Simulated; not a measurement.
# SnO₂ — ¹⁷O NMR of the central transition

Cell: a computed structure from the Materials Project (it need not be an observed phase) whose atoms were relaxed with PBE, the cell held.

Space group P4_2/mnm (No. 136); a = 4.7648, c = 3.2075 Å.

```
site  Wyckoff  site symmetry       x       y       z
  Sn       2a           m.mm  0.5000  0.5000  0.5000
   O       4f           m.2m  0.1940  0.8060  0.5000
```

One atom of each set is listed.

Computed with an electronic-structure code: DFT, r2SCAN, plane waves and PAW, scalar-relativistic, 500 eV cutoff, Γ-centred 7×7×10 k-points, Fermi–Dirac smearing 0.01 eV.

¹⁷O has I = 5/2 and Q = -25.58 mb (Pyykkö 2018); at 16.4 T its Larmor frequency is ν₀ = 94.7 MHz. Only the quadrupole interaction is simulated: positions count from each site's isotropic chemical shift, and J coupling is left out, as are shift anisotropy and dipolar coupling, which fast spinning averages.

Problem. What does the ¹⁷O spectrum (fast magic-angle spinning) show for each site?

Solution. 

```csv
site,first shell,C_Q (MHz),η,P_Q (MHz),δ_QIS (ppm),breadth (kHz)
O,3 Sn at 2.06–2.07 Å,6.51,0.11,6.53,-28.5,5.98
```

δ_QIS = −(ν_Q²/30ν₀²)[I(I+1) − 3/4](1 + η²/3) × 10⁶ ppm with ν_Q = 3|C_Q|/[2I(2I−1)]; it falls as 1/B₀² in ppm, and the breadth as 1/B₀ in kHz.

At O V_zz stands upright on the plane through its three neighbours (within 1°).

Without spin–orbit coupling (the program notes it for Sn) the gradients can shift by some per cent, and by up to a factor of two, as the program warns.

Hardware: 1 thread of Arm Neoverse N1 (aarch64; 36 cores open to the job, memory cap 3.0 GiB, no GPU), a shared host with a load of 0.9 a core. Wall time 45 s, CPU time 45 s, peak memory 0.56 GiB.
